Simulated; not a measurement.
Ce:
```
CELL_PARAMETERS angstrom
      0.00000     3.11817     3.11817
      3.11817     0.00000     3.11817
      3.11817     3.11817     0.00000
ATOMIC_POSITIONS crystal
  Ce 0.25000 0.25000 0.25000
  Ce 0.00000 0.00000 0.00000
```
Starting moments (μB, in the order of the atoms Ce Ce): 0.8 0.8.

Relaxed with PBE. Special points in fractions of this cell's reciprocal vectors: Γ (0.000, 0.000, 0.000); X (0.500, 0.000, 0.500); U (0.625, 0.250, 0.625); K (0.375, 0.375, 0.750); L (0.500, 0.500, 0.500); W (0.500, 0.250, 0.750).

Problem. List the band energies nearest the Fermi level at these points for PBE (plane waves, PAW).

Solution. In eV from the Fermi level; about four levels below and three above (degenerate sets whole), none deeper than 8.9 eV; points with the same levels are listed once.

```
k                            below                above
---  -----------------------------  -------------------
Γ ↑              -2.41 -0.87 -0.87       0.23 0.23 0.23
X ↑        -0.67 -0.67 -0.10 -0.10  0.42 0.42 0.68 0.68
U ↑        -1.59 -1.05 -0.21 -0.03       0.05 0.15 0.53
L ↑  -0.91 -0.91 -0.46 -0.42 -0.42  0.32 0.53 1.02 1.02
W ↑        -2.23 -2.23 -0.50 -0.50  0.12 0.12 0.24 0.24
Γ ↓              -2.28 -0.61 -0.61       0.54 0.54 0.54
X ↓        -1.79 -1.79 -0.30 -0.30  0.29 0.29 0.85 0.85
U ↓              -2.20 -1.37 -0.73       0.18 0.39 0.46
L ↓  -0.63 -0.63 -0.24 -0.05 -0.05  0.78 0.92 1.38 1.38
W ↓        -1.99 -1.99 -0.15 -0.15  0.54 0.54 0.65 0.65
```

Space group Fd-3m (diamond). The cell is a constructed one: a structure type filled with these elements; neither database checked (COD, Materials Project) lists it. It is not the phase usual at ambient conditions (space group No. 225). Symmetry was held in the PBE relaxation; whether a distortion lowers the energy is not shown. Spin order of the final state: ferromagnetic, chosen from 4 collinear starts compared on coarse meshes (ties went to the first, and starts can fall back to one state), not a proven ground state. The 4f shell is in the valence, and the state reached may lie above the lowest one. No Hubbard U is applied. Spin–orbit coupling is left out wherever it is not named.

Potentials: the later of the program's two PAW sets.
